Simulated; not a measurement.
hypothetical WSe₂ (fluorite type, space group Fm-3m)

```xyz
3
Lattice="0.0000 3.1311 3.1311 3.1311 0.0000 3.1311 3.1311 3.1311 0.0000" Properties=species:S:1:pos:R:3 pbc="T T T"
W      0.0000     0.0000     0.0000
Se     1.5655     1.5655     1.5655
Se     4.6966     4.6966     4.6966
```

Trigonal deformation path: ratio = (stretch along [111]) / (stretch normal to [111]), with the cubic cell at 1. The volume and the fractional atomic positions are held. The atoms could lower the energy by moving, so these are clamped-ion values.

Method: r2SCAN (plane waves to 500 eV, PAW, scalar-relativistic). Energies are extrapolated to zero smearing. Left out: 6 of 17 points, with atoms too close for the PAW data. Meshes differ from point to point; differences under 0.01 eV/atom mean nothing. k meshes: 12×12×12, 13×13×13, 14×14×14. Relaxed WSe2 ends ferromagnetic. Spin-orbit coupling is left out, though W is heavy. WSe2 was placed on the fluorite prototype; in this space group it isn't among the measured cells at hand, so it is a hypothetical phase, unless it forms under other conditions; the measured ambient cells at hand have space group No. 194. WSe2 was relaxed with its symmetry unable to fall. The magnetic order is the one the run started from; other orders were not tried. ΔE is measured from the cubic cell at ratio 1.

Problem. Predict the ΔE (eV/atom) at ratio = 0.726, 0.783, 0.840, 0.897, 1.011, 1.126, 1.183, 1.240.

Solution. 
```csv
ratio,ΔE (eV/atom)
0.726,0.84
0.783,0.44
0.840,0.20
0.897,0.07
1.011,0.00
1.126,0.05
1.183,0.07
1.240,0.10
```

(A scan under strain: stresses follow from slopes of the energy per volume, elastic moduli from its curvatures.)
